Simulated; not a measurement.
LaAs$_{12}$Ru$_{4}$ in space group Im-3 (No. 204; La on 2a, As on 24g, Ru on 8c) at seven volumes, plane-wave PAW PBE, atoms relaxed at each in a fixed cubic cell. One row is withheld.

```csv
V (Å³/atom),P (GPa)
17.026,14.71
17.587,8.94
18.148,?
18.710,0.00
19.271,-3.43
19.832,-6.29
20.394,-8.68
```

### Question
Fit the shown pressures and predict the withheld one.

### Answer
P = (3/2)B₀(x^(7/2) − x^(5/2))[1 + (3/4)(B′ − 4)(x − 1)] with x = (V₀/V)^(2/3). Least squares on the six rows gives V₀ = 18.709 Å³/atom, B₀ = 124 GPa, B′ = 4.84. At V = 18.148, x = 1.0205 and P = 4.06 GPa. The run itself gave 4.08 GPa.

The start of the workflow was typed in or built on a structure type; neither database checked (COD, Materials Project) lists it. Whether it is the stable phase at ambient conditions was not checked. The cell was relaxed with PBE under the symmetry of its start; whether a distortion lowers the energy is not shown. No spin polarisation was allowed. Spin–orbit coupling is left out wherever it is not named.

Potentials: the later of the program's two PAW sets.
